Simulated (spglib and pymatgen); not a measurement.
Space group I4/mcm (No. 140); a = b = 5.532 Å, c = 7.829 Å, α = β = γ = 90.00°

| atom | site | symmetry | x | y | z |
|---|---|---|---|---|---|
| Sr | 4b | -42m | 0.0000 | 0.5000 | 0.2500 |
| Ti | 4c | 4/m.. | 0.0000 | 0.0000 | 0.0000 |
| O | 8h | m.2m | 0.2410 | 0.2590 | 0.0000 |
| O | 4a | 422 | 0.0000 | 0.0000 | 0.2500 |

The cell is strained by -3 % along [100]; perpendicular directions and fractional coordinates are kept.

Problem. Which space group has the crystal after this change?

Solution. Orthorhombic, point group mmm (order 8, from 16), Pearson symbol oI20. (No energy is implied.) Sites in one of the equivalent settings:

Space group Ibam (No. 72); a = 5.3656 Å, b = 5.5316 Å, c = 7.8294 Å, α = β = γ = 90.00°

| atom | site | symmetry | x | y | z |
|---|---|---|---|---|---|
| Sr | 4b | 222 | 0.0000 | 0.5000 | 0.2500 |
| Ti | 4c | ..2/m | 0.0000 | 0.0000 | 0.0000 |
| O | 8j | ..m | 0.2410 | 0.2590 | 0.0000 |
| O | 4a | 222 | 0.0000 | 0.0000 | 0.2500 |

Structure: Materials Project mp-551830, relaxed with DFT. (spglib and pymatgen; tolerance 0.01 Å.)
